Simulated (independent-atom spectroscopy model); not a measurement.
Model calculation of the refractive index n = 1 − δ + i β from Henke atomic scattering factors, independent atoms; the tables cover 30 eV to 30 keV.

The intended calculation: Er₃Si₃Ni, density 8.065 g/cm³, photon energy 8047.8 eV.

Q: This was typed. What does the program do?

```yaml
formula: ErSi3Ni3
density: 8.065   # g/cm3
photon_energy: 8047.8   # eV
```

A: It runs and returns δ = 2.132e-05, β = 8.037e-07. The atom counts were typed in reverse order, ErSi₃Ni₃ for Er₃Si₃Ni. The sound input gives δ = 1.951e-05 and β = 1.106e-06.
